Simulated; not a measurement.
IrW in space group Pmma (No. 51; Ir on 2f, W on 2e), r²SCAN (plane waves, PAW), all energies at zero smearing, with the estimated change up to a 700 eV cutoff added, with one set of potentials and settings (totals compare only within such a set). Cell of 4 atoms (2 Ir, 2 W): -44693.251 eV.

```csv
element,reference phase,E (eV/atom)
Ir,"Fm-3m, 1 atoms in the cell",-11948.7272
W,"Im-3m, 1 atoms in the cell",-10397.2967
```

Formation energy per atom, worked out: (-44693.251 − 2×(-11948.7272) − 2×(-10397.2967))/4 = -0.301 eV/atom (-29 kJ per mol of atoms), at 0 K, without zero-point energy or fitted corrections.

The first step of the workflow began from a Materials Project structure, measured or hypothetical; the Crystallography Open Database files this formula in space group No. 51, but the cells were not matched. Its standing as an ambient phase is unchecked. The r²SCAN relaxation kept the symmetry of its start; its stability against distortions is not shown here. No spin polarisation was allowed. The references are the lowest solids computed at this level, not always the standard phases. Spin–orbit coupling is left out wherever it is not named.

Potentials: the later of the program's two PAW sets.
